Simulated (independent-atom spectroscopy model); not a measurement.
## Ion backscattering of KP₂Ir₂

Material: KP₂Ir₂, density 7.936 g/cm³ (from a DFT-relaxed cell). Calculated for a thin film: kinematic factor at the mean atomic weight, Rutherford cross section in the laboratory frame with L'Ecuyer screening, area = atoms × cross section. Energy loss, isotope splitting and nuclear resonances are left out, resolution is ideal, and atoms about as light as the ion give no peak.

Input settings:

```yaml
task: "rbs"
elements: ["K", "P", "Ir"]
counts: [1, 2, 2]
density: 7.936   # g/cm^3
ion: "Li"
ion_energy: 2.0   # MeV
scattering_angle: 170   # deg
```

Conditions: 2 MeV ⁷Li ions, scattering angle 170°.

| energy (keV) | assignment | relative intensity | kinematic factor | cross section (b/sr) |
| --- | --- | --- | --- | --- |
| 801 | P | 3.5 | 0.4005 | 0.598 |
| 973 | K | 2.9 | 0.4867 | 0.998 |
| 1730 | Ir | 100.0 | 0.8651 | 17.1 |
